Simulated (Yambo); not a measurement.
Yambo run on ZnSe (wurtzite, space group P6_3mc, No. 186). The wavefunctions are PBE (stringent potentials; pw.x of Quantum ESPRESSO, ONCV potentials, scalar-relativistic) ones on a 3×3×2 mesh (44 occupied bands); a = b = 3.976 Å, c = 6.531 Å, α = β = 90.00°, γ = 120.00°.

Yambo input:

```
rim_cut
gw0
dyson
el_el_corr
HF_and_locXC
cohsex
em1s
RandQpts= 1000000
RandGvec= 1 Ry
EXXRLvcs= 104 Ry
VXCRLvcs= 416 Ry
Chimod= "HARTREE"
% BndsRnXs
 27 | 419 |
%
NGsBlkXs= 15 Ry
% LongDrXs
 1.0 | 1.0 | 1.0 |
%
ExtendOut
% QPkrange
 1 | 1 | 44 | 45 |
%
```

k points by index: 1 = Γ.

Table of the .qp output:

```
#    K-point    Band    Eo [eV]    E [eV]    E-Eo [eV]    Vxc [eV]    Vnlxc [eV]    Sc|Eo [eV]    Re(Z)    Im(Z)
#
    1    44    0.000000    -2.748027    -2.748027    -17.19844    -19.98617    0.039700    1.000000    0.000000
    1    45    1.411747    -0.068711    -1.480458    -12.91638    -8.836362    -5.560473    1.000000    0.000000
```
(The two width columns are left out.) Convergence of these settings isn't established.

Spin-orbit coupling is not included.

Geometry relaxed with PBEsol.

This is not the ordinary phase of the substance.
